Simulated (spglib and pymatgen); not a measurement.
## NiTe2: one structure

The cell below is in an arbitrary setting: basis, origin, orientation and order of atoms are not standard.

```yaml
crystal:
  lattice:
    - [-3.86741, 0.00000, 5.36185]
    - [0.00000, 0.00000, -5.36185]
    - [5.80111, -3.34928, 0.00000]
  atoms:
    - { symbol: Ni, position: [0.08570, 0.93078, 0.98845] }
    - { symbol: Te, position: [0.08570, 0.68886, 0.32178] }
    - { symbol: Te, position: [0.08570, 0.17270, 0.65511] }
```

Q: Find the space group, the conventional cell and the occupied Wyckoff positions.

A: Trigonal, point group -3m, Pearson symbol hP3, CdI2 type structure; the primitive cell holds 3 atoms. Sites, in one of the equivalent choices of origin:

Space group P-3m1 (No. 164); a = 3.8674 Å, b = 3.8674 Å, c = 5.3618 Å, α = 90.00°, β = 90.00°, γ = 120.00°

```csv
atom,site,symmetry,x,y,z
Ni,1a,-3m.,0.0000,0.0000,0.0000
Te,2d,3m.,0.3333,0.6667,0.2419
```

Coordinates from mp-2578 of the Materials Project (computed, not measured). Analysis: spglib and pymatgen, 0.01 Å.
